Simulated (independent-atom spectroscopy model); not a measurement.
**Neutron scattering length density of Ba₂YbSbO₆**

Material: Ba₂YbSbO₆, density 7.544 g/cm³ (from a cell in the Crystallography Open Database). Computed from tabulated neutron scattering lengths and cross sections; absorption goes as the wavelength, and magnetic scattering is left out.

Wavelength 1.798 Å.

* Scattering length density: 4.30 × 10⁻⁶ Å⁻²
* Critical q: 0.0147 Å⁻¹
* Absorption coefficient: 0.286 cm⁻¹
* Incoherent coefficient: 0.0294 cm⁻¹
* N × coherent cross section (no crystal structure): 0.377 cm⁻¹
* 1/e length, absorption and incoherent: 31.7 mm
* X-ray scattering length density at Cu Kα (rₑNΣf₁, Henke): 52.3 × 10⁻⁶ Å⁻²
